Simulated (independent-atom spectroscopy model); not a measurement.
Angle-resolved photoemission from 0.7 nm B₄C on Si

Calculated: angle-resolved photoelectron peak ratio of a uniform film on a substrate, with effective attenuation lengths from TPP-2M inelastic mean free paths (nominal band gaps) corrected for elastic scattering by the single-scattering albedo, Dirac-Hartree-Slater cross sections, magic-angle geometry in the dipole approximation. Angles are from the surface normal. Film B₄C (2.38 g/cm³) on Si (2.33 g/cm³), photon energy 1486.7 eV, peaks B 1s (film) and Si 2s (substrate).

Attenuation lengths: 2.94 nm for the film peak in the film, 3.02 nm for the substrate peak in the film and 2.75 nm in the substrate.

The ratio is R = R∞·[1 − exp(−d/(L_f cos θ))]/exp(−d/(L_s cos θ)), with L_f and L_s the first two lengths and R∞ = 1.122 the ratio of the bulk signals, which holds the third.

```
emission angle (°)  film/substrate ratio
                 0                 0.299
                10                 0.305
                20                 0.321
                30                 0.352
                40                 0.405
                45                 0.445
                50                 0.498
                55                 0.571
```
